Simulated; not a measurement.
Simulated powder pattern, Cu Kα1, λ = 1.54056 Å (kinematic, ideal powder, no thermal factors, no anomalous dispersion; the 30 strongest lines at most, above 1 %, up to 2θ = 90°):

```
2θ (°)  d (Å)  I/Imax (%)
------  -----  ----------
31.47   2.841          94
38.86   2.316         100
45.34   1.999          39
56.02   1.640          55
56.23   1.635          27
65.68   1.420         7.5
70.27   1.338         8.9
74.83   1.268          37
79.37   1.206         5.4
83.41   1.158         6.4
```

The pattern belongs to a structure relaxed with r²SCAN (plane waves, PAW).

Task: Which of these materials gives this?
A) Si, P6_3/mmc (Si on 4f)
B) LiF, P6_3/mmc (Li on 2d, F on 2c)
C) C, P6_3/mmc (C on 4f, C on 4f, C on 4e)
D) Ti2AlC, P6_3/mmc (Ti on 4f, Al on 2d, C on 2a)

Result: B, LiF, P6_3/mmc (Li on 2d, F on 2c)

Task: Give the lattice parameters.

Result: a = 3.280 Å, c = 3.997 Å.

The start of the workflow was typed in or built on a structure type; neither database checked (COD, Materials Project) lists it. It is not the phase usual at ambient conditions (space group No. 225). The r²SCAN relaxation kept the symmetry of its start; whether a distortion lowers the energy is not shown.

Potentials: the earlier of the program's two PAW sets.
